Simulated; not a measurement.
CdGeAs$_{2}$:
```xyz
8
Lattice="-2.9905 2.9905 5.6493 2.9905 -2.9905 5.6493 2.9905 2.9905 -5.6493" Properties=species:S:1:pos:R:3 pbc="T T T"
Cd     0.0000     2.9905     2.8247
Cd     0.0000     0.0000     0.0000
Ge     2.9905     0.0000     2.8247
Ge     0.0000     0.0000     5.6493
As     1.4953     1.6670    -1.4123
As     1.4953     1.3235     4.2370
As     4.3141     1.4953     1.4123
As    -1.3235     1.4953     7.0617
```

Relaxed with r²SCAN.

### Question
Give charges and volumes of the independent atoms from Bader basins, DFT-r²SCAN with PAW potentials.

### Answer


| atom | Bader charge (e) | Bader volume (Å³) |
|---|---|---|
| Cd1 | +0.56 | 23.1 |
| Ge3 | +0.54 | 19.7 |
| As5 | -0.55 | 29.1 |

Space group I-42d (chalcopyrite). The cell was relaxed with r²SCAN under the symmetry of its start.

Potentials: the later of the program's two PAW sets.
